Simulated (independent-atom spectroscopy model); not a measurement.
Y₆PdBr₁₀: ion backscattering

Material: Y₆PdBr₁₀, density 4.387 g/cm³ (from a DFT-relaxed cell). Calculated for a thin film: kinematic factor at the mean atomic weight, Rutherford cross section in the laboratory frame with L'Ecuyer screening, area = atoms × cross section. Energy loss, isotope splitting and nuclear resonances are left out, resolution is ideal, and atoms about as light as the ion give no peak.

Input settings:

```yaml
task: "rbs"
elements: ["Y", "Pd", "Br"]
counts: [6, 1, 10]
density: 4.387   # g/cm^3
ion: "H"
ion_energy: 0.1   # MeV
scattering_angle: 120   # deg
```

Conditions: 0.1 MeV ¹H ions, scattering angle 120°.

| energy (keV) | assignment | relative intensity | kinematic factor | cross section (b/sr) |
| --- | --- | --- | --- | --- |
| 96.3 | Br | 100.0 | 0.9629 | 266 |
| 96.7 | Y | 73.8 | 0.9666 | 327 |
| 97.2 | Pd | 16.8 | 0.9720 | 448 |

Question: How do the shares of the listed intensity compare with the atomic fractions?

Answer: Br: 52.5 % of the intensity, 58.8 % of the atoms; Y: 38.7 % of the intensity, 35.3 % of the atoms; Pd: 8.8 % of the intensity, 5.9 % of the atoms. The Rutherford cross section grows roughly as Z².
